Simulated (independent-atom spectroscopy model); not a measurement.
# Hg₂Sb₂O₇: microprobe k-ratios

Material: Hg₂Sb₂O₇, density 8.92 g/cm³ (from a DFT-relaxed cell). Simulated microprobe data: single-scattering Monte Carlo (8000 tracks, Dirac elastic cross sections, Joy-Luo stopping), k-ratios against notional pure-element standards, absorption on the way out, no fluorescence or Coster-Kronig feeding. H to Be give no line. Absorption of lines under 1 keV comes from tables that are poor there, so their k-ratios are uncertain by tens of per cent; lines near an edge of the matrix are ill-defined too.

Beam 15 keV at normal incidence, take-off angle 40°.

| line | mass share (%) | k-ratio | k / mass fraction | escaping fraction | mean depth (nm) |
| --- | --- | --- | --- | --- | --- |
| Hg Mα | 53.0 | 0.463 | 0.87 | 0.77 | 190 |
| Sb Lα | 32.2 | 0.277 | 0.86 | 0.80 | 180 |
| O Kα | 14.8 | 0.0795 | 0.54 | 0.26 | 220 |

Run: 0.60 s of CPU time on 1 thread of Intel(R) Xeon(R) Processor @ 2.60GHz (shared host), peak memory 0.87 GiB. The time includes the standards where they had not yet been cached.
